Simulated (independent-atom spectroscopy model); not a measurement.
**X-ray reflectivity of CdTe / HfO₂ / HfN / Ta / SrTiO₃**

Simulated: specular X-ray reflectivity by Parratt recursion with Névot-Croce roughness and Henke factors; no beam divergence or background; θ is the grazing angle of incidence, not 2θ. Photon energy 10000 eV; layers from the top.

| layer | density (g/cm³) | thickness (nm) | roughness of its top (nm) |
| --- | --- | --- | --- |
| CdTe | 5.49 | 2 | 0.45 |
| HfO₂ | 9.18 | 26.8 | 0.67 |
| HfN | 13.23 | 1.98 | 0.63 |
| Ta | 16.39 | 9.6 | 0.63 |
| SrTiO₃ | 5.12 | substrate | 0.86 |

| θ (°) | log₁₀ R |
| --- | --- |
| 0.07 | -0.02 |
| 0.09 | -0.03 |
| 0.11 | -0.04 |
| 0.13 | -0.04 |
| 0.15 | -0.05 |
| 0.17 | -0.06 |
| 0.19 | -0.08 |
| 0.21 | -0.09 |
| 0.23 | -0.11 |
| 0.25 | -0.14 |
| 0.27 | -0.18 |
| 0.29 | -0.27 |
| 0.31 | -0.48 |
| 0.33 | -0.71 |
| 0.35 | -0.85 |
| 0.37 | -1.75 |
| 0.39 | -1.06 |
| 0.41 | -1.13 |
| 0.43 | -2.25 |
| 0.45 | -1.82 |
| 0.47 | -1.60 |
| 0.49 | -1.94 |
| 0.51 | -2.19 |
| 0.53 | -2.43 |
| 0.55 | -2.99 |
| 0.57 | -2.27 |
| 0.59 | -2.09 |
| 0.61 | -2.42 |
| 0.63 | -4.30 |
| 0.65 | -2.79 |
| 0.67 | -2.50 |
| 0.69 | -2.78 |
| 0.71 | -3.74 |
| 0.73 | -3.45 |
| 0.75 | -3.25 |
| 0.77 | -3.75 |
| 0.79 | -3.79 |
| 0.81 | -3.26 |
| 0.83 | -3.31 |
| 0.85 | -4.05 |
| 0.87 | -4.27 |
| 0.89 | -3.48 |
| 0.91 | -3.46 |
| 0.93 | -3.99 |
| 0.95 | -5.21 |
| 0.97 | -3.98 |
| 0.99 | -3.91 |
| 1.01 | -4.47 |
| 1.03 | -4.53 |
| 1.05 | -3.96 |
| 1.07 | -3.95 |
| 1.09 | -4.53 |
| 1.11 | -5.07 |
| 1.13 | -4.12 |
| 1.15 | -3.96 |
| 1.17 | -4.21 |
| 1.19 | -4.84 |
| 1.21 | -4.67 |
| 1.23 | -4.38 |
| 1.25 | -4.45 |

The reflectivity stays below one half from 0.31° on. Away from its ends the grid shows 11 minima deeper than 0.02 in log₁₀ R, and log₁₀ R is -4.4 at 1.25°.
